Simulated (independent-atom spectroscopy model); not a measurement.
Ion backscattering of Ce₂InCu₂

Material: Ce₂InCu₂, density 7.789 g/cm³ (from a DFT-relaxed cell). Simulated ion backscattering from a thin film (Rutherford cross sections with L'Ecuyer screening, mean atomic weights, no energy loss or resonances); ideal resolution, and atoms about as light as the ion give no peak.

Conditions: 2 MeV ⁴He ions, scattering angle 160°.

```csv
energy (keV),assignment,relative intensity,kinematic factor,cross section (b/sr)
1566,Cu,25.0,0.7830,1.14
1747,In,35.7,0.8735,3.27
1790,Ce,100.0,0.8951,4.58
```
